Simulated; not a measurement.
LiF (rock salt, Fm-3m) under volume change, the unnamed program at the PBEsol level (PAW), scaled uniformly.

```json
[
 {"V (Å³/atom)": "7.316", "E − E(relaxed) (meV/atom)": "17.1", "P (GPa)": "8.24", "gap on the k-mesh (eV)": "9.96"},
 {"V (Å³/atom)": "7.557", "E − E(relaxed) (meV/atom)": "(withheld)", "P (GPa)": "(withheld)", "gap on the k-mesh (eV)": "(withheld)"},
 {"V (Å³/atom)": "7.798", "E − E(relaxed) (meV/atom)": "1.7", "P (GPa)": "2.31", "gap on the k-mesh (eV)": "9.34"},
 {"V (Å³/atom)": "8.039", "E − E(relaxed) (meV/atom)": "0.0", "P (GPa)": "-0.02", "gap on the k-mesh (eV)": "9.06"},
 {"V (Å³/atom)": "8.281", "E − E(relaxed) (meV/atom)": "1.6", "P (GPa)": "-2.01", "gap on the k-mesh (eV)": "8.80"},
 {"V (Å³/atom)": "8.522", "E − E(relaxed) (meV/atom)": "(withheld)", "P (GPa)": "(withheld)", "gap on the k-mesh (eV)": "(withheld)"},
 {"V (Å³/atom)": "8.763", "E − E(relaxed) (meV/atom)": "12.6", "P (GPa)": "-5.18", "gap on the k-mesh (eV)": "8.33"}
]
```

Some entries are withheld; supply them.


- 8.522, E − E(relaxed) (meV/atom): 5.9
- 8.522, P (GPa): -3.72
- 8.522, gap on the k-mesh (eV): 8.56
- 7.557, E − E(relaxed) (meV/atom): 7.2
- 7.557, P (GPa): 5.04
- 7.557, gap on the k-mesh (eV): 9.64

What does a third-order Birch–Murnaghan fit give for V₀, B₀ and B′?

V₀ = 8.04 Å³/atom, B₀ = 71.9 GPa, B′ = 4.2.

How does the gap respond to pressure near equilibrium?

dE_g/d ln V ≈ -9.0 eV, so dE_g/dP = −(dE_g/d ln V)/B₀ ≈ 120 meV/GPa (for the gap sampled on this mesh).

The PBEsol relaxation kept the symmetry of its start.

Potentials: the earlier of the program's two PAW sets. The files were generated under PBE; for other functionals the program regenerates the frozen cores, and for LDA and PBEsol the local potential too.
